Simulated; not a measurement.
Formation energies at 0 K from the unnamed program at the PBEsol level (PAW), against the elements in the same set-up, with no fitted corrections:

| phase | ΔH_f (eV/atom) |
|---|---|
| CoGe, rock salt | 0.182 |
| Co3Ge2, P-6m2 (Co on 2i, Co on 1b, Ge on 1a, Ge on 1d) | -0.159 |
| CoGe2, Cmce (Co on 8d, Ge on 8f, Ge on 8e) | -0.237 |

Task: Is CoGe2, Cmce (Co on 8d, Ge on 8f, Ge on 8e) stable against these phases and the elements?

Result: The lowest competing mixture is 0.56 Co3Ge2 + 0.44 Ge (fractions of atoms) at -0.088 eV/atom, so it lies 148 meV/atom below it and is stable within this set. Known compounds such as monoclinic CoGe and Co5Ge7 are not in this set; they could shrink this margin or change the result.

Spin orders computed, not proven ground states: Co3Ge2, P-6m2 (Co on 2i, Co on 1b, Ge on 1a, Ge on 1d) ferromagnetic. Constructed cells (a structure type filled with these elements, in neither database checked): CoGe, rock salt. Standing as an ambient phase not checked: CoGe2, Cmce (Co on 8d, Ge on 8f, Ge on 8e); Co3Ge2, P-6m2 (Co on 2i, Co on 1b, Ge on 1a, Ge on 1d). Began spin-polarised and lost the moments: CoGe, rock salt. Unstable at this level: CoGe, rock salt. All cells were relaxed under the symmetry of their starts (and spin orders); stability against distortions was not tested throughout. Rows with no word on spin ran without spin polarisation. Spin–orbit coupling is left out wherever it is not named.

Potentials: the later of the program's two PAW sets.

Formation energies count from the lowest solids of the elements computed at the same level, not from gases.
